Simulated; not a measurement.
**RaGe3 (TiAl3-type structure)**

Method: PBEsol, scalar-relativistic; no spin polarisation; PAW, 600 eV, Γ-centred 10×10×10 mesh, 0.05 eV Gaussian smearing; PAW files: the program's generated set soft_2.

```xyz
4
Lattice="-2.3696 2.3696 4.5141 2.3696 -2.3696 4.5141 2.3696 2.3696 -4.5141" Properties=species:S:1:pos:R:3 pbc="T T T"
Ra    0.0000    0.0000    0.0000
Ge    0.0000    0.0000    4.5141
Ge    0.0000    2.3696    2.2570
Ge    2.3696    0.0000    2.2570
```

The cell came from substitution into a structure type; whether the compound takes it is for experiment to say.

Cell and atoms are those of this level's equilibrium.

Path: Γ–X–P–N–Γ–M–S | S0–Γ | X–R | G–M, with Γ = (0.000, 0.000, 0.000), X = (0.000, 0.000, 0.500), P = (0.250, 0.250, 0.250), N = (0.000, 0.500, 0.000), M = (0.500, 0.500, -0.500), S = (0.319, 0.681, -0.319), S0 = (-0.319, 0.319, 0.319), R = (-0.138, 0.138, 0.500), G = (0.500, 0.500, -0.138) in reciprocal vectors of the calculation's cell.

Question: Is it a metal or an insulator, and if it has a gap, where are the band edges on this path?

Answer: A metal: bands cross the Fermi level.

Levels between -3 and 3 eV from the Fermi level at the path's named points:
| point | below E_F (eV) | above E_F (eV) |
| --- | --- | --- |
| Γ | -2.28 -2.28 -2.06 -1.61 -0.11 -0.11 | 2.73 |
| X | -2.28 -1.28 -0.86 | 1.09 |
| P | -1.13 -1.13 -0.76 | 1.70 2.46 2.46 |
| N | -2.09 -0.76 | 0.16 0.70 0.81 1.03 1.33 |
| M | -1.76 -1.76 -0.20 | 1.19 1.92 1.92 2.15 2.21 2.21 |
| S and S0 | -2.16 -1.95 -0.67 -0.62 | 0.19 0.74 1.56 2.60 |
| R and G | -2.96 -2.45 -1.04 -0.64 | 0.99 1.96 2.79 2.99 |

No spin–orbit coupling, a notable omission for heavy elements.

The PBEsol single point behind this (4 atoms in its input) took 29 s (wall time) on 4 threads (processor not recorded). The program was a development build.
